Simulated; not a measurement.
Data:

EuSnP:
```cif
data_Eu2P2Sn2
_chemical_formula_sum 'P2 Eu2 Sn2'
_space_group_name_H-M_alt 'P 1'
_space_group_IT_number 1
_cell_length_a 4.18137
_cell_length_b 4.18137
_cell_length_c 8.57798
_cell_angle_alpha 90.000
_cell_angle_beta 90.000
_cell_angle_gamma 90.000
loop_
_space_group_symop_operation_xyz
  'x, y, z'
loop_
_atom_site_label
_atom_site_type_symbol
_atom_site_fract_x
_atom_site_fract_y
_atom_site_fract_z
_atom_site_occupancy
P1 P 0.50000 0.00000 0.15992 1
P2 P 0.00000 0.50000 0.84008 1
Eu1 Eu 0.50000 0.00000 0.82968 1
Eu2 Eu 0.00000 0.50000 0.17032 1
Sn1 Sn 0.50000 0.00000 0.44998 1
Sn2 Sn 0.00000 0.50000 0.55002 1
```
The run is spin-polarised.

This is the PBEsol-relaxed structure.

Q: All from DFT-PBEsol with PAW potentials, unless another level is named. Estimate the magnetic order.

A: ferromagnetic, the lower of the two orders tried within this cell.

Space group P4/nmm. The workflow started from an entry of the Crystallography Open Database (COD). Its standing as an ambient phase is unchecked. The PBEsol relaxation kept the symmetry of its start; whether a distortion lowers the energy is not shown. The final state is ferromagnetic, chosen from 2 collinear starts compared on coarse meshes (ties went to the first, and starts can fall back to one state), not a proven ground state: antiferromagnetic orders that need a larger cell, such as a doubling along c, were not tried. Caveat: open 4f shells can settle in a state that is not the lowest. No Hubbard U is applied. Spin–orbit coupling is left out wherever it is not named.

Potentials: the later of the program's two PAW sets.
